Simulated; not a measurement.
BeSe:
```
BeSe
1.0
    3.61512     0.00000     0.00000
   -1.80756     3.13079     0.00000
    0.00000     0.00000     5.96395
Be Se
2 2
Direct
  0.33333   0.66667   0.99936
  0.66667   0.33333   0.49936
  0.66667   0.33333   0.12564
  0.33333   0.66667   0.62564
```

Relaxed with PBEsol.

Task: Decompose the optical modes at the zone centre into irreducible representations, and say which are infrared and Raman allowed.

Result: Point group 6mm: Γ_opt = A1 + 2B1 + E1 + 2E2. Infrared: A1, E1. Raman: A1, E1, E2.

Task: Assign frequencies (DFPT, DFT-PBEsol with PAW potentials; without the LO–TO term).

Result: E2 95, B1 220, E2 488, A1 505, E1 511, B1 563 cm⁻¹.

Subscripts of B labels follow the axes of the standard setting.

Space group P6_3mc (wurtzite). The start of the workflow was typed in or built on a structure type; neither database checked (COD, Materials Project) lists it. COD files the formula under space group No. 216, so this cell is another polymorph or a model. Its standing as an ambient phase is unchecked. Symmetry was held in the PBEsol relaxation; of distortions, only those at the zone centre were tested.

Potentials: the earlier of the program's two PAW sets. The files were generated under PBE; for other functionals the program regenerates the frozen cores, and for LDA and PBEsol the local potential too.
